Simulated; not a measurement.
Given:

CeTaN3:
```yaml
crystal:
  lattice:
    - [4.01637, 0.00000, 0.00000]
    - [0.00000, 4.01637, 0.00000]
    - [0.00000, 0.00000, 4.01637]
  atoms:
    - { symbol: Ce, position: [0.00000, 0.00000, 0.00000] }
    - { symbol: Ta, position: [0.50000, 0.50000, 0.50000] }
    - { symbol: N, position: [0.50000, 0.50000, 0.00000] }
    - { symbol: N, position: [0.50000, 0.00000, 0.50000] }
    - { symbol: N, position: [0.00000, 0.50000, 0.50000] }
```

This is the PBEsol-relaxed structure.

### Question
All from PBEsol in a plane-wave PAW code, unless another level is named. Give the electronic character.

### Answer
metallic (no gap).

### Question
And the formation energy from the elements (no fitted shifts)?

### Answer
-1.14 eV/atom.

### Question
What about the density of states at the Fermi level?

### Answer
0.09 states/eV per atom (mean over ±0.08 eV).

### Question
Predict the gap with spin–orbit coupling.

### Answer
none (metallic).

Space group Pm-3m (cubic perovskite). The start of the workflow was typed in or built on a structure type; neither database checked (COD, Materials Project) lists it. Its standing as an ambient phase is unchecked. The cell was relaxed with PBEsol under the symmetry of its start. At this level the phase is dynamically unstable (imaginary phonons). The workflow began spin-polarised and lost its moments. The 4f shell is in the valence. No Hubbard U is applied. The references are the lowest solids computed at this level, not always the standard phases (solids in place of the gases). Scalar-relativistic: spin–orbit coupling is off unless named, which matters more the heavier the elements.

Potentials: the later of the program's two PAW sets.
